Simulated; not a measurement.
Data:

YN:
```
CELL_PARAMETERS angstrom
      0.00000     2.44787     2.44787
      2.44787     0.00000     2.44787
      2.44787     2.44787     0.00000
ATOMIC_POSITIONS crystal
  Y  0.00000 0.00000 0.00000
  N  0.50000 0.50000 0.50000
```

This is the r²SCAN-relaxed structure.

Q: All from DFT-r²SCAN with PAW potentials, unless another level is named. Estimate the formation energy from the elements (no fitted shifts).

A: -1.97 eV/atom.

Q: And the hole effective mass, band 3 of 3 at the edge?

A: 0.17 along [100], 0.23 along [110], 0.27 along [111] (mₑ).

Q: And the band gap?

A: 0.58 eV (indirect).

Q: Next, the conduction-band minimum?

A: at X (3 equivalent valleys).

Q: What about the valence-band maximum?

A: at Γ.

Q: Predict the weight of the conduction-edge state by species (Voronoi cells).

A: Y 67 %, N 33 %.

Space group Fm-3m (rock salt). The r²SCAN relaxation kept the symmetry of its start. The run is not spin-polarised. The references are the lowest solids computed at this level, not always the standard phases (solids in place of the gases). Spin–orbit coupling is left out wherever it is not named.

Potentials: the later of the program's two PAW sets.
